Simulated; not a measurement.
N in space group P4_2/mnm (No. 136; N on 4f) at seven volumes, plane-wave PAW PBE+D3(BJ), shape and atoms relaxed at each. One row is withheld.

| V (Å³/atom) | P (GPa) | gap on the k-mesh (eV) |
|---|---|---|
| 20.303 | 0.35 | 6.79 |
| 20.973 | 0.22 | 6.87 |
| 21.642 | ? | ? |
| 22.311 | 0.01 | 7.00 |
| 22.981 | -0.08 | 7.06 |
| 23.650 | -0.13 | 7.11 |
| 24.319 | -0.17 | 7.16 |

Fit the shown pressures and predict the withheld one.

P = (3/2)B₀(x^(7/2) − x^(5/2))[1 + (3/4)(B′ − 4)(x − 1)] with x = (V₀/V)^(2/3). Least squares on the six rows gives V₀ = 22.355 Å³/atom, B₀ = 2.7 GPa, B′ = 6.32. At V = 21.642, x = 1.0218 and P = 0.10 GPa. The run itself gave 0.11 GPa.

Do the same for the gap.

A parabola in y = ln(V/V₀) gives E_g = 7.01 + (2.0)y + (-2)y² eV; at y = -0.0324 that is 6.94 eV. The run gave 6.94 eV.

The first step of the workflow began from a Materials Project structure, measured or hypothetical; the Crystallography Open Database copy checked does not list it. It is not the usual solid phase (space group No. 205). The PBE+D3(BJ) relaxation kept the symmetry of its start; its stability against distortions is not shown here. The substance is a gas or liquid at ambient conditions.

Potentials: the later of the program's two PAW sets.
